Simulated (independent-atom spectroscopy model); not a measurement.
Calculated: angle-resolved photoelectron peak ratio of a uniform film on a substrate, with effective attenuation lengths from TPP-2M inelastic mean free paths (nominal band gaps) corrected for elastic scattering by the single-scattering albedo, Dirac-Hartree-Slater cross sections, magic-angle geometry in the dipole approximation. Angles are from the surface normal. Film La₂O₃ (6.35 g/cm³) on Si (2.33 g/cm³), photon energy 5414.7 eV, peaks La 3p3/2 (film) and Si 1s (substrate).

Attenuation lengths: 5.44 nm for the film peak in the film, 4.64 nm for the substrate peak in the film and 6.42 nm in the substrate.

Q: The model is R = R∞·[1 − exp(−d/(L_f cos θ))]/exp(−d/(L_s cos θ)), with L_f and L_s the lengths of the film and substrate peaks in the film, and R∞ = 0.6043 the ratio of the two bulk signals. How thick is the film?

| emission angle (°) | film/substrate ratio |
| --- | --- |
| 0 | 0.0629 |
| 10 | 0.0640 |
| 20 | 0.0673 |
| 30 | 0.0734 |
| 40 | 0.0838 |
| 45 | 0.0915 |
| 50 | 0.102 |
| 55 | 0.115 |

A: d = 0.53 nm. At normal emission 1 − exp(−d/L_f) = 0.0929 and exp(−d/L_s) = 0.892, which gives R ≈ 0.0629.
